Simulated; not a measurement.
# Relaxing a structure of TiCo

The start is a randomly generated symmetric cell of TiCo (space group No. 194). Cell shape, volume and atoms are optimised at zero target pressure with PBE (plane waves to 420 eV, PAW, scalar-relativistic). The first steps use a coarse 12×12×5 k-mesh.

Initial structure:
```yaml
crystal:
  lattice:
    - [3.10591, 0.00000, 0.00000]
    - [-1.55296, 2.68980, 0.00000]
    - [0.00000, 0.00000, 6.77089]
  atoms:
    - { symbol: Co, position: [0.66667, 0.33333, 0.25000] }
    - { symbol: Co, position: [0.33333, 0.66667, 0.75000] }
    - { symbol: Ti, position: [0.33333, 0.66667, 0.25000] }
    - { symbol: Ti, position: [0.66667, 0.33333, 0.75000] }
```
Spin-polarised start, with parallel moments on Co.

```json
{
  "outcome": "The space group stays P6₃/mmc (No. 194) (the run could not lower it), with 4 atoms in the primitive cell",
  "energy_released": "about 2.9 eV/atom",
  "volume_change": "+21.0 %, from 14.14 to 17.11 Å³/atom",
  "Shortest distances (start → end)": "The closest pairs of elements (up to four, under 3.6 Å), start → end: Co–Ti 1.79 → 2.34 Å; Co–Co 3.11 → 3.36 Å; Ti–Ti 3.11 → 3.36 Å",
  "moments_at_the_end": "zero (the starting moments vanished)",
  "optimiser_moves": "19"
}
```

The end point of the relaxation:

```cif
data_Co2Ti2
_chemical_formula_sum 'Co2 Ti2'
_space_group_name_H-M_alt 'P63/mmc'
_space_group_IT_number 194
_space_group_name_Hall '-P 6c 2c'
_cell_length_a 4.05117
_cell_length_b 4.05117
_cell_length_c 4.81405
_cell_angle_alpha 90.000
_cell_angle_beta 90.000
_cell_angle_gamma 120.000
loop_
_atom_site_label
_atom_site_type_symbol
_atom_site_symmetry_multiplicity
_atom_site_Wyckoff_symbol
_atom_site_fract_x
_atom_site_fract_y
_atom_site_fract_z
_atom_site_occupancy
Co1 Co 2 d 0.66667 0.33333 0.25000 1
Ti1 Ti 2 c 0.33333 0.66667 0.25000 1
```

Final values are on a 13×13×10 k-mesh of the relaxed cell. The start holds a very short contact (Co–Ti 1.79 Å). No spin polarisation in the result: the starting moments vanished. A magnetic state may lie lower.

The run could not lose the symmetry of its start, so the end can be a saddle point.

All atoms sit on sites fixed by symmetry, so only the cell could relax.

The relaxed structure here is a generated cell of TiCo: the first start was made by a random draw of sites in a space group, and the end was not matched to a known phase here, so it may be hypothetical. Known forms of TiCo include space group No. 221.
